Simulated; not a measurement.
A plane-wave DFT run (scalar-relativistic PAW potentials unless the input names others): input and command.

```yaml
crystal:
  lattice:
    - [2.0923883669, 1.2080409869, 8.3029183992]
    - [-2.0923883669, 1.2080409869, 8.3029183992]
    - [0.0, -2.4160819738, 8.3029183992]
  atoms:
    - { symbol: Bi, position: [0.4039990058, 0.3847805938, 0.3847805938] }
    - { symbol: Te, position: [0.2235390926, 0.2235390926, 0.2235390926] }
    - { symbol: Te, position: [0.9768227887, 0.9768227887, 0.9768227887] }
    - { symbol: Te, position: [0.8054248448, 0.8054248448, 0.8054248448] }
basis:
  ecutwfc: 420
  ecutrho_ratio: 1
kpoints:
  mp_grid: { grid: [12, 12, 12] }
hamiltonian:
  xc: pbesol
scf:
  occupations: { method: gaussian, width: 0.15 }
  max_iter: 50
output:
  forces: true
  eigenvalues: true
  stress: true
```

```bash
dft run input.yaml --threads 1 --pin off --max-ram 2560MiB --backend cpu --events-out ev --progress --plain --runs-dir out
```

Abridged log:
```
Pseudopotentials: kind: paw
Pseudopotential: Bi, paw, valence charge 15, recommended cutoff 420 eV (normal)
Pseudopotential: Te, paw, valence charge 16, recommended cutoff 420 eV (normal)
Functional definition: PBEsol
Crystal: 4 atoms, lattice volume = 125.923 Å³
Basis set: ecut = 420 eV, 2451 PW (Γ), FFT grids on a1−a3, a2−a3, a3, exchange–correlation on 48×48×96 points (8 copies of the dense FFT grid, shifted against one another)
Bands: 38, of which v1, the nominal top of the filled ones, is band 32 counted from 1 (31 counted from 0)
Symmetry: 2 space group operations
Space group: Cm (ITA 8), of the structure as read, at distance tolerance 5.0e-5 Å
k-points: 476 of 1728 (time reversal used)
Initial density: superposition of atomic densities (neutral atoms: chi_scale 0, normalization atom), corrected by the library's trained network
Initial wavefunctions: pseudopotential atomic-orbital guess
Functional: x = pbesol(κ = 0.804, μ = 0.12345679), c = pbesol(β = 0.046)
SCF iter   1: F=—  HF=-32946.756012 eV  |F-HF|=—  |Δ(HF+E_count)|=         —  Δρ=3.10e-3  dr2=3.96e-2  ethr=1.77e-3  ⟨swp⟩=8.4  Hψ=79161  notcnv=0
SCF iter   2: F=—  HF=-32946.747566 eV  |F-HF|=—  |Δ(HF+E_count)|=   8.45e-3  Δρ=1.31e-3  dr2=2.89e-3  ethr=6.28e-5  ⟨swp⟩=2.0  Hψ=36898  notcnv=0
SCF iter   3: F=—  HF=-32946.746823 eV  |F-HF|=—  |Δ(HF+E_count)|=   7.44e-4  Δρ=7.19e-4  dr2=1.19e-3  ethr=4.60e-6  ⟨swp⟩=2.0  Hψ=32618  notcnv=0
SCF iter   4: F=—  HF=-32946.746546 eV  |F-HF|=—  |Δ(HF+E_count)|=   2.76e-4  Δρ=2.05e-4  dr2=1.29e-4  ethr=1.89e-6  ⟨swp⟩=2.0  Hψ=29731  notcnv=0
SCF iter   5: F=—  HF=-32946.746515 eV  |F-HF|=—  |Δ(HF+E_count)|=   3.13e-5  Δρ=4.41e-5  dr2=7.07e-6  ethr=2.04e-7  ⟨swp⟩=2.2  Hψ=31778  notcnv=0
SCF iter   6: F=—  HF=-32946.746495 eV  |F-HF|=—  |Δ(HF+E_count)|=   2.03e-5  Δρ=1.01e-5  dr2=2.31e-7  ethr=1.12e-8  ⟨swp⟩=2.4  Hψ=27558  notcnv=0
SCF iter   7: F=-32946.746495 eV  HF=-32946.746495 eV  |F-HF|=1.44e-8  |Δ(HF+E_count)|=   3.28e-8  Δρ=2.82e-6  dr2=1.94e-8  ethr=1.59e-10  ⟨swp⟩=10.9  Hψ=88012  notcnv=0
SCF 1 converged in 7 iterations: F = -32946.746495 eV  dr2 = 1.94e-8
SCF converged after 7 iterations
Free energy (F): -32946.746495 eV
Harris-Foulkes:  -32946.746495 eV  (|F-HF|=1.44e-8)
Internal energy: -32946.716476 eV  (E = F + TS)
E sigma→0 (E₀):  -32946.731486 eV
Entropy (-TS):   -0.030018 eV (-7.505 meV/atom)
Fermi energy:    10.095628 eV
--- Forces (eV/Å), atoms counted from 1 ---
  atom   1  Bi    -0.10486855    -0.06054588     0.24307659
  atom   2  Te     0.03064320     0.01769186    -0.07248153
  atom   3  Te     0.04736141     0.02734412    -0.08250753
  atom   4  Te     0.02686623     0.01551122    -0.08812729
--- Stress (GPa, compression-positive) ---
        0.478324      -0.010729       0.080296
       -0.010729       0.490712       0.046359
        0.080296       0.046359       0.601902
  P = ⅓ Tr σ = 0.5236 GPa (5.236 kbar)
```

Find the fault.

The fault is a density cutoff too low for products of the waves, which reach up to 4 times the waves' cutoff (basis.ecutrho_ratio: not typed → 1, the first being the value of the sound run). Setting it back cures it. The log, from which this was withheld above, says: «Warning: basis.ecutrho_ratio = 1 (ecutrho = 420 eV) is below the records' recommended 1680 eV» «settings of this run that can trade accuracy for cost: basis.ecutrho_ratio < 4. Do not mix this run's numbers with those of runs without the same settings; the input reference describes each key» The run converged all the same, with an energy at zero smearing 82.71 meV/atom below the reference's, pressure 0.52 GPa, largest force 0.272 eV/Å, no gap on the mesh, so convergence alone doesn't show that an input is right. A reference run from the same start on usual settings converged with pressure 0.04 GPa, largest force 0.267 eV/Å, no gap on the mesh.

It took 82 s on 1 thread of Intel(R) Xeon(R) 6975P-C (Granite Rapids), on a shared host, peak memory 1.6 GiB.